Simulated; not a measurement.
Given:

hypothetical ZnSe (space group Pnma)

```cif
data_Se4Zn4
_chemical_formula_sum 'Zn4 Se4'
_space_group_name_H-M_alt 'Pnma'
_space_group_IT_number 62
_space_group_name_Hall '-P 2ac 2n'
_cell_length_a 7.53043
_cell_length_b 4.14550
_cell_length_c 6.95816
_cell_angle_alpha 90.000
_cell_angle_beta 90.000
_cell_angle_gamma 90.000
loop_
_atom_site_label
_atom_site_type_symbol
_atom_site_symmetry_multiplicity
_atom_site_Wyckoff_symbol
_atom_site_fract_x
_atom_site_fract_y
_atom_site_fract_z
_atom_site_occupancy
Zn1 Zn 4 c 0.15521 0.75000 0.09588 1
Se1 Se 4 c 0.18301 0.25000 0.89936 1
```

Equation-of-state scan: isotropic scaling of the cell above, V₀ being its volume. The atoms relax within the cell's symmetry.

Level of theory: PBE (plane waves to 420 eV, PAW, scalar-relativistic). k mesh 5×8×5 (Γ-centred), Fermi-Dirac smearing 0.05 eV. The energy includes the smearing's −TS. Compression counts positive. With the shape held, the modulus is that of even scaling; a crystal free to change shape is softer. ZnSe was placed on the given prototype; in this space group it isn't among the measured cells at hand, so it is a hypothetical phase, unless it forms under other conditions; the measured ambient cells at hand have space group No. 186 or 216. ZnSe was relaxed with its symmetry unable to fall. The zero of ΔE is the relaxed starting cell.

The scan covers V/V₀ from 0.940 to 1.060 in 11 points.

Q: What pressure does the cell carry at V/V₀ = 0.940?

A: 2.57 GPa.

Q: What is ΔE at V/V₀ = 0.940?

A: 13.3 meV/atom.

Q: What is ΔE at V/V₀ = 1.060?

A: 12.0 meV/atom.

(A scan under strain: stresses follow from slopes of the energy per volume, elastic moduli from its curvatures.)
